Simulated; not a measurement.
NaCl:
```yaml
crystal:
  lattice:
    - [0.00000, 2.84776, 2.84776]
    - [2.84776, 0.00000, 2.84776]
    - [2.84776, 2.84776, 0.00000]
  atoms:
    - { symbol: Cl, position: [0.00000, 0.00000, 0.00000] }
    - { symbol: Na, position: [0.50000, 0.50000, 0.50000] }
```

Relaxed with PBE.

Problem. Give charges and volumes of the independent atoms from Bader basins, PBE in a plane-wave PAW code.

Solution. 

```tsv
atom	Bader charge (e)	Bader volume (Å³)
Cl1	-0.87	36.5
Na2	+0.87	9.7
```

Space group Fm-3m (rock salt). The PBE relaxation kept the symmetry of its start; phonons on a q-mesh show no instability.

Potentials: the later of the program's two PAW sets.
